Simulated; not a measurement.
# Single-layer antireflection coatings

Candidates compared on computed values. A quarter-wave layer cancels reflection when its index is the square root of the substrate's.

The yardstick is Si. The reference is the substrate, in air, at normal incidence and 850 nm. Its own row shows the bare surface.

Where the numbers come from: ε∞: r²SCAN, linear response, mean over directions (which differ by under 30 %); gap: HSE06, on its own or a semilocal cell. The HSE06 gaps are on its own cell throughout.

Definitions used: n = √ε∞; thickness = λ/4n; R = ((n_s − n²)/(n_s + n²))², n_s the substrate's index.

| crystal | ε∞ | E_g (eV) | n | quarter wave (nm) | reflectance (%) |
|---|---|---|---|---|---|
| LiF (rock salt) | 1.99 | 11.52 | 1.411 | 151 | 7.0 |
| Si (diamond type), reference | 11.7 | 1.14 | 3.421 | 62 | 30 |
| KF (rock salt) | 1.94 | 8.10 | 1.393 | 153 | 7.6 |
| LiNbO3 | 4.90 | 5.13 | 2.214 | 96 | 3.2 |
| 4H-BeO | 2.95 | 9.61 | 1.718 | 124 | 0.54 |

Started from generated or typed cells, with no claim that the phase is known: 4H-BeO. Runs started from generated or typed cells of the structure named: Si. Spin–orbit coupling is left out unless named; it moves the gap of LiNbO3 by under 0.05 eV. By their computed gaps these absorb at this wavelength, so their figures hold only nominally: Si.

Arithmetic for KF:

1. n = √1.94 = 1.393
2. quarter wave: 850/(4 × 1.393) = 153 nm
3. R = 100 × ((3.421 − 1.393²)/(3.421 + 1.393²))² = 7.6 %

For Si, step by step:

n = √11.7 = 3.421; quarter wave: 850/(4 × 3.421) = 62 nm; R = 100 × ((3.421 − 3.421²)/(3.421 + 3.421²))² = 30 %.

By reflectance (lowest first): 4H-BeO (0.54 ± 0.38), LiNbO3 (3.2 ± 0.86), LiF (7.0 ± 1.2) ≈ KF (7.6 ± 1.3). The ± follows from allowances picked for this note (ε∞ 5 %, 0.075 % on the figure itself), carried to first order and added in quadrature, each row's own inputs moving alone; ≈ joins neighbours closer than their two ± added in quadrature.

Wanted are low reflectance and high gap; no other row betters these on both counts: 4H-BeO (0.54, 9.61); LiF (7.0, 11.52).

The ideal index is √3.421 = 1.85.

ε∞ is the long-wavelength electronic value; dispersion raises indices towards the gap. Anisotropic crystals enter by their mean, and deposited films are often less dense. Where several phases of a formula are at hand, those over 0.1 eV/atom above the lowest were not drawn (by r²SCAN where it compared them, else by the largest value; a layered or molecular lowest phase counts only with a dispersion term); other phases could lie lower still. Crystals of Pb, Bi, Tl or Hg, those whose gap spin–orbit coupling moves by over 0.3 eV, and those of Te, I or Sb with no such test at hand were not drawn. Rows are a sample, mostly of low-index crystals, kept where two or more cut the reflection markedly; agreement with measurement did not enter. Limits of the draw: gap over 0.6 eV, ε∞ under 5.5 but for familiar substrates; for ε, a gap over 0.5 eV at its level, values under 300, no layered crystals; no unfamiliar magnets, and cubic perovskites only if shown or known to be stable. As a rule kept out of such tables: 4f compounds, open-shell compounds run without a Hubbard term, cells found unstable in the tests at hand, cells close to a higher symmetry, and runs set to a pressure or over 12 % in volume from the crystal's fullest run.
